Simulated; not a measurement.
Relaxed IrO2 (rutile):

```
CELL_PARAMETERS angstrom
      4.52926     0.00000     0.00000
      0.00000     4.52926     0.00000
      0.00000     0.00000     6.35961
ATOMIC_POSITIONS crystal
  Ir 0.00000 0.00000 0.00000
  Ir 0.00000 0.00000 0.50000
  Ir 0.50000 0.50000 0.25000
  Ir 0.50000 0.50000 0.75000
  O  0.30843 0.30843 0.00000
  O  0.30843 0.30843 0.50000
  O  0.80843 0.19157 0.25000
  O  0.80843 0.19157 0.75000
  O  0.19157 0.80843 0.25000
  O  0.19157 0.80843 0.75000
  O  0.69157 0.69157 0.00000
  O  0.69157 0.69157 0.50000
```

A phonon eigenvector at Z = (0.0, 0.0, 0.5) is frozen into this cell: atom i moves by Q times the vector below, so Q is the largest atomic displacement, in Å. The cell is held. It is one choice among 2 degenerate patterns. (q is in reciprocal vectors of the primitive cell; the cell shown is doubled to hold the pattern.)

```tsv
atom	x	y	z
O5	0.707	-0.707	0.000
O6	-0.707	0.707	0.000
O7	-0.141	-0.141	0.000
O8	0.141	0.141	0.000
O9	0.141	0.141	0.000
O10	-0.141	-0.141	0.000
O11	-0.707	0.707	0.000
O12	0.707	-0.707	0.000
```

Atoms not listed stay in place.

All values below come from PBE (plane waves to 420 eV, PAW, scalar-relativistic). k mesh 10×10×8 (Γ-centred), Fermi-Dirac smearing 0.05 eV. With partly filled bands, energies and forces of such displacements shift with the k mesh and the smearing. IrO2 is run without spin polarisation and with no Hubbard U. IrO2 was relaxed with its symmetry unable to fall. Spin-orbit coupling is left out, though Ir is heavy.

At one point of the scan the forces (eV/Å) are:

```tsv
atom	Fx	Fy	Fz
Ir1	0.000	0.000	-0.001
Ir2	0.000	0.000	-0.001
Ir3	0.000	0.000	0.001
Ir4	0.000	0.000	0.001
O5	0.169	-0.166	-0.001
O6	-0.166	0.169	-0.001
O7	-0.033	-0.034	0.001
O8	0.034	0.033	0.001
O9	0.033	0.034	0.001
O10	-0.034	-0.033	0.001
O11	-0.169	0.166	-0.001
O12	0.166	-0.169	-0.001
```

### Question
Which point is it?
A. Q = -0.100 Å
B. Q = -0.083 Å
C. Q = -0.067 Å
D. Q = -0.033 Å

### Answer
D, Q = -0.033 Å

(For displaced atoms, the force is minus the slope of the energy, and its curvature is a force constant, which sets phonon frequencies.)
